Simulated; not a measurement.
NbAs:
```cif
data_As2Nb2
_chemical_formula_sum 'Nb2 As2'
_space_group_name_H-M_alt 'P 1'
_space_group_IT_number 1
_cell_length_a 6.28666
_cell_length_b 6.28666
_cell_length_c 6.28666
_cell_angle_alpha 148.255
_cell_angle_beta 148.255
_cell_angle_gamma 45.509
loop_
_space_group_symop_operation_xyz
  'x, y, z'
loop_
_atom_site_label
_atom_site_type_symbol
_atom_site_fract_x
_atom_site_fract_y
_atom_site_fract_z
_atom_site_occupancy
Nb1 Nb 0.99925 0.99925 0.00000 1
Nb2 Nb 0.74925 0.24925 0.50000 1
As1 As 0.41775 0.41775 0.00000 1
As2 As 0.16775 0.66775 0.50000 1
```

Relaxed with PBEsol.

Decompose the optical modes at the zone centre into irreducible representations, and say which are infrared and Raman allowed.

Point group 4mm: Γ_opt = A1 + 2B1 + 3E. Infrared: A1, E. Raman: A1, B1, E.

Assign frequencies (DFPT, PBEsol in a plane-wave PAW code).

E 151, B1 230, B1 250, E 256, A1 269, E 276 cm⁻¹.

Subscripts of B labels follow the axes of the standard setting.

Space group I4_1md. Symmetry was held in the PBEsol relaxation. No spin polarisation was allowed. A small band overlap can be real or an error of a semilocal functional. As this level gives no gap, phonon frequencies hold no LO–TO term and depend on the k-mesh and smearing (Fermi–Dirac, 0.1 eV here).

Potentials: the earlier of the program's two PAW sets. The files were generated under PBE; for other functionals the program regenerates the frozen cores, and for LDA and PBEsol the local potential too.
